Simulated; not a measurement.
## NbN (rock salt), frozen-phonon scan

Relaxed NbN (rock salt):

```yaml
crystal:
  lattice:
    - [0.00000, 4.41122, 4.41122]
    - [2.20561, 2.20561, 4.41122]
    - [2.20561, 2.20561, 0.00000]
  atoms:
    - { symbol: N, position: [0.00000, 0.00000, 0.00000] }
    - { symbol: N, position: [0.50000, 0.00000, 0.00000] }
    - { symbol: Nb, position: [0.00000, 0.50000, 0.50000] }
    - { symbol: Nb, position: [0.50000, 0.50000, 0.50000] }
```

A phonon eigenvector at X = (0.5, 0.5, 0.0) is frozen into this cell: atom i moves by Q times the vector below, so Q is the largest atomic displacement, in Å. The cell is held. It is one choice among 2 degenerate patterns. (q is in reciprocal vectors of the primitive cell; the cell shown is doubled to hold the pattern.)

| atom | x | y | z |
|---|---|---|---|
| N1 | 0.000 | 0.965 | 0.000 |
| N2 | 0.000 | -0.965 | 0.000 |
| Nb3 | 0.000 | -1.000 | 0.000 |
| Nb4 | 0.000 | 1.000 | 0.000 |

Computed with r2SCAN (plane waves to 500 eV, PAW, scalar-relativistic). k mesh 18×18×18 (Γ-centred), Fermi-Dirac smearing 0.05 eV. The energy includes the smearing's −TS. Compression counts positive. With partly filled bands, energies and forces of such displacements shift with the k mesh and the smearing. NbN is run without spin polarisation. NbN was relaxed with its symmetry unable to fall. This is a high-temperature form of NbN. ΔE is measured from the undisplaced structure.

| Q (Å) | ΔE (meV/cell) | P (GPa) | −dE/dQ from forces (eV/Å) |
|---|---|---|---|
| -0.275 | 361 | 1.6 | 6.150 |
| -0.229 | 131 | 0.6 | 3.905 |
| -0.183 | -1 | 0.1 | 1.933 |
| -0.138 | -53 | -0.1 | 0.372 |
| -0.092 | -44 | -0.1 | -0.627 |
| -0.046 | -11 | 0.0 | -0.564 |
| 0.000 | 0 | 0.0 | 0.000 |
| 0.046 | -11 | 0.0 | 0.564 |
| 0.092 | -44 | -0.1 | 0.627 |
| 0.138 | -53 | -0.1 | -0.372 |
| 0.183 | -1 | 0.1 | -1.933 |
| 0.229 | 131 | 0.6 | -3.905 |
| 0.275 | 361 | 1.6 | -6.150 |

Read from the data:

| Property | Result |
|---|---|
| Energy at Q = 0.275 Å | 361 meV/cell |
| Space group of the distorted cell | Cmcm (No. 63), lowered from Fm-3m |
| Symmetry of the curve | even: the same for both signs |
| Shape of the curve | a double well: the undisplaced structure is a maximum between two minima |
| Position of the deepest minimum (fit) | 0.124 Å from zero |
| Depth of the well (fit) | 57 meV/cell, cell held fixed |

(A displaced cell: forces are minus the slopes of the energy, force constants its curvatures, and phonons follow from these.)
